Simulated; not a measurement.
GeTe in space group R3m (No. 160; Ge on 3a, Te on 3a) under volume change, DFT-r²SCAN with PAW potentials, shape and atoms relaxed at each volume.

```tsv
V (Å³/atom)	E − E(relaxed) (meV/atom)	P (GPa)	gap on the k-mesh (eV)
25.501	26.7	3.82	0.38
26.342	10.8	2.25	0.47
27.183	2.5	0.99	0.55
28.023	0.0	0.00	0.61
28.864	2.0	-0.75	0.64
29.705	7.3	-1.31	0.66
30.546	14.8	-1.59	0.66
```

### Question
What does a third-order Birch–Murnaghan fit give for V₀, B₀ and B′?

### Answer
V₀ = 28.03 Å³/atom, B₀ = 27.7 GPa, B′ = 8.4.

### Question
How does the gap respond to pressure near equilibrium?

### Answer
dE_g/d ln V ≈ 1.5 eV, so dE_g/dP = −(dE_g/d ln V)/B₀ ≈ -55 meV/GPa (for the gap sampled on this mesh).

The cell was relaxed with r²SCAN under the symmetry of its start; of distortions, only those at the zone centre were tested. Spin–orbit coupling is left out wherever it is not named.

Potentials: the later of the program's two PAW sets.
